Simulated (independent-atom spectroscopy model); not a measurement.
## X-ray reflectivity of CoSi₂ / GaAs

Model calculation of the specular X-ray reflectivity by Parratt recursion with Névot-Croce roughness and Henke factors; no beam divergence or background; θ is the grazing angle of incidence, not 2θ. Photon energy 17479.3 eV; layers from the top.

```
layer  density (g/cm³)  thickness (nm)  roughness of its top (nm)
CoSi₂             4.84            1.98                       0.66
 GaAs             5.32       substrate                       0.53
```

```tsv
θ (°)	log₁₀ R
0.1	-0.03
0.15	-0.46
0.2	-1.48
0.25	-2.04
0.3	-2.47
0.35	-2.83
0.4	-3.16
0.45	-3.47
0.5	-3.76
0.55	-4.05
0.6	-4.32
0.65	-4.59
0.7	-4.85
0.75	-5.11
0.8	-5.36
0.85	-5.60
0.9	-5.85
0.95	-6.09
1	-6.33
1.05	-6.58
1.1	-6.83
1.15	-7.09
1.2	-7.36
1.25	-7.65
1.3	-7.94
1.35	-8.26
1.4	-8.59
1.45	-8.94
```

The reflectivity stays below one half from 0.15° on. Away from its ends the grid shows no minima deeper than 0.02 in log₁₀ R, and log₁₀ R is -8.9 at 1.45°.
